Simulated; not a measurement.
**Hf$_{3}$Ga: energy from the work of forces and stress**

```xyz
4
Lattice="-2.1030 2.1030 4.5904 2.1030 -2.1030 4.5904 2.1030 2.1030 -4.5904" Properties=species:S:1:pos:R:3 pbc="T T T"
Hf    0.0000    2.1030    2.2952
Hf    2.1030    0.0000    2.2952
Hf    0.0000    0.0000    4.5904
Ga    0.0000    0.0000    0.0000
```

Computed with an electronic-structure code, DFT PBEsol, scalar-relativistic, plane waves, PAW.

Plane waves to 420 eV, a k mesh through Γ of 14×14×14 on the computed 4-atom cell and Gaussian smearing (0.10 eV); no spin polarisation.

At the start the stress (GPa, compression positive, xx yy zz yz xz xy) is -4.24 -4.24 -4.29 0.00 0.00 0.00 and all forces are under 0.005 eV/Å. Each variant moves atoms by u and then strains the cell by ε, so an atom ends at (r + u)(1 + ε); shears are tensor components, each standing twice in ε. The starting volume is 81.21 Å³.

Variant 1: strain (xx yy zz yz xz xy, %) -2.97 -2.97 -5.97 0.00 0.00 0.00. There the stress is 10.05 10.05 12.70 0.00 0.00 0.00 GPa.

Variant 2: strain (xx yy zz yz xz xy, %) 2.04 2.04 -0.96 0.00 0.00 0.00. There the stress is -8.27 -8.27 -5.19 0.00 0.00 0.00 GPa.

Variant 3: strain (xx yy zz yz xz xy, %) 1.82 1.82 -1.18 0.00 0.00 0.00. There the stress is -7.70 -7.70 -4.61 0.00 0.00 0.00 GPa.

Question: Estimate each change of free energy from forces and stresses by the trapezoid rule along the path (r + tu)(1 + tε), t from 0 to 1, and compare with the computed change.

Answer: The derivative of the energy along the path is −F·u(1 + tε) for the atoms and −V σ(1 + tε)⁻¹ : ε for the cell, with F, σ and V taken at t (σ positive in compression; 1 eV/Å³ = 160.2 GPa). Averaging t = 0 and t = 1 gives, in meV per atom:
```
variant work on atoms work on cell sum computed
      1            0.0          47.5  47.5      41.2
      2            0.0          26.7  26.7      27.0
      3            0.0          20.9  20.9      21.2
```

The rule is exact for a quadratic energy surface and overshoots a term ct³ by c/2, so the difference between the last two columns measures the net anharmonic part along the path (terms of opposite sign can cancel, and the finite basis adds a little): 1 to 15 % here.

Spin–orbit coupling is left out, which can shift energies with elements as heavy as these.

Cost: 4 timed runs behind this (PBEsol single point; inputs of 4 atoms) needed 41 to 86 s of wall time each, on one thread (processor not recorded). Launch command: `dft run input.yaml --threads 1 --pin off --max-ram 1331MiB --backend cpu --events-out ev --progress --plain --runs-dir out`. The program was a development build.
